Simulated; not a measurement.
TaAs2:
```cif
data_As4Ta2
_chemical_formula_sum 'Ta2 As4'
_space_group_name_H-M_alt 'P 1'
_space_group_IT_number 1
_cell_length_a 4.98387
_cell_length_b 4.98387
_cell_length_c 7.79961
_cell_angle_alpha 62.206
_cell_angle_beta 117.794
_cell_angle_gamma 139.903
loop_
_space_group_symop_operation_xyz
  'x, y, z'
loop_
_atom_site_label
_atom_site_type_symbol
_atom_site_fract_x
_atom_site_fract_y
_atom_site_fract_z
_atom_site_occupancy
Ta1 Ta 0.84267 0.15733 0.80385 1
Ta2 Ta 0.15733 0.84267 0.19615 1
As1 As 0.13980 0.86020 0.52786 1
As2 As 0.86020 0.13980 0.47214 1
As3 As 0.59458 0.40542 0.89429 1
As4 As 0.40542 0.59458 0.10571 1
```

Relaxed with r²SCAN.

### Question
Which orbitals make up the states near the Fermi level in r²SCAN (plane waves, PAW)?

### Answer
Within 0.5 eV of the Fermi level: Ta 5d 55 %, As 4p 40 %. Projections are on Löwdin-orthogonalised atomic valence shells; empty p or d shells of many metals are not among them.

### Question
Tabulate the density of states.

### Answer
States/eV per cell of 6 atoms, in 0.25 eV bins, energy from the Fermi level.

```tsv
E (eV)	total	As 4p	Ta 5d	As 4s
-7.85	0.00	0.00	0.00	0.00
-7.60	0.00	0.00	0.00	0.00
-7.35	0.00	0.00	0.00	0.00
-7.10	0.09	0.06	0.01	0.00
-6.85	0.33	0.21	0.05	0.01
-6.60	1.08	0.71	0.17	0.03
-6.35	1.80	1.20	0.29	0.07
-6.10	2.89	2.01	0.51	0.10
-5.85	3.54	2.48	0.65	0.14
-5.60	2.70	1.85	0.51	0.14
-5.35	2.05	1.40	0.39	0.13
-5.10	2.88	1.98	0.56	0.18
-4.85	2.61	1.78	0.50	0.18
-4.60	2.47	1.67	0.51	0.15
-4.35	2.42	1.59	0.52	0.15
-4.10	3.17	2.03	0.76	0.19
-3.85	3.25	1.99	0.88	0.19
-3.60	2.90	1.73	0.86	0.16
-3.35	3.52	2.18	1.03	0.16
-3.10	4.02	2.44	1.25	0.16
-2.85	4.71	2.81	1.53	0.16
-2.60	4.75	2.72	1.74	0.12
-2.35	6.01	3.33	2.37	0.11
-2.10	5.93	3.19	2.44	0.11
-1.85	6.22	3.23	2.68	0.09
-1.60	4.05	2.03	1.83	0.06
-1.35	4.34	2.16	1.99	0.05
-1.10	3.99	1.98	1.84	0.05
-0.85	2.99	1.47	1.39	0.05
-0.60	1.87	0.89	0.91	0.03
-0.35	0.92	0.41	0.49	0.01
-0.10	0.49	0.21	0.27	0.01
0.15	0.30	0.10	0.17	0.02
0.40	0.80	0.28	0.47	0.04
0.65	1.32	0.43	0.79	0.05
0.90	2.63	0.73	1.60	0.17
1.15	3.42	0.80	2.27	0.18
1.40	3.53	0.93	2.21	0.19
1.65	3.48	1.00	1.98	0.28
1.90	3.13	0.90	1.71	0.30
2.15	3.07	0.77	1.75	0.32
2.40	4.30	0.93	2.57	0.49
2.65	4.09	0.89	2.45	0.47
2.90	3.33	0.90	1.87	0.34
3.15	2.84	0.81	1.59	0.22
3.40	4.40	1.21	2.51	0.31
3.65	5.07	1.47	2.86	0.29
3.90	5.11	1.61	2.78	0.24
4.15	3.84	1.48	1.78	0.18
4.40	2.62	1.13	1.09	0.10
4.65	3.27	1.55	1.26	0.09
```

Space group C2/m. The first step of the workflow began from a Materials Project structure, measured or hypothetical; the Crystallography Open Database copy checked does not list it. Its standing as an ambient phase is unchecked. Symmetry was held in the r²SCAN relaxation; its stability against distortions is not shown here. No spin polarisation was allowed. A small band overlap can be real or an error of a semilocal functional. Scalar-relativistic: spin–orbit coupling is off unless named, which matters more the heavier the elements.

Potentials: the later of the program's two PAW sets.
